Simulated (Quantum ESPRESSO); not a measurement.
```
CaMgBr2H2
1.0
    3.64875     0.00000     0.00000
    0.00000     3.64875     0.00000
    0.00000     0.00000     9.20775
Mg Ca H Br
1 1 2 2
Direct
  0.00000   0.50000   0.12719
  0.50000   0.00000   0.86552
  0.50000   0.50000   0.00886
  0.00000   0.00000   0.00886
  0.00000   0.50000   0.70749
  0.50000   0.00000   0.28209
```
The cell was made here from a computed Materials Project entry: one of 2 Ca replaced by Mg, cell and atoms relaxed (PBE without dispersion, pw.x of a modified build of Quantum ESPRESSO, symmetry kept). The parent is CaHBr in P4/nmm; whether this form has been observed was not checked. The swapped cell is a model, not a known phase. Stability against distortions was not tested. The layers lie 3.9 Å apart; this gap hangs on dispersion, and neither it nor the stacking was checked against the measured crystal.

A lattice sum over point charges, one formal value an element (Ca +2, H -1, Br -1, Mg +2), with no Sternheimer factor, costs far less than a self-consistent run. Taken along the main axis of each site's self-consistent tensor, it gives:

```
site          V along that axis, point charges (a.u.)
------------  ---------------------------------------
Mg (atom 1)                                     0.005
Ca (atom 2)                                    -0.013
Br2 (atom 6)                                   -0.009
```

### Question
How do the values of the PAW reconstruction of the field gradient on a scalar-relativistic PBE ground state (Quantum ESPRESSO, JTH datasets) compare?

### Answer
```tsv
site	Vzz, PAW (a.u.)	PAW over point charges
Mg	0.058	12
Ca	0.128	-9.9
Br2	-0.707	77
```
Along that axis the sign differs on Ca.  Cores are frozen. Against all-electron runs on small test molecules, this scheme's |Vzz| missed by −5 % on Br. Mg, Ca had no test against all-electron runs.
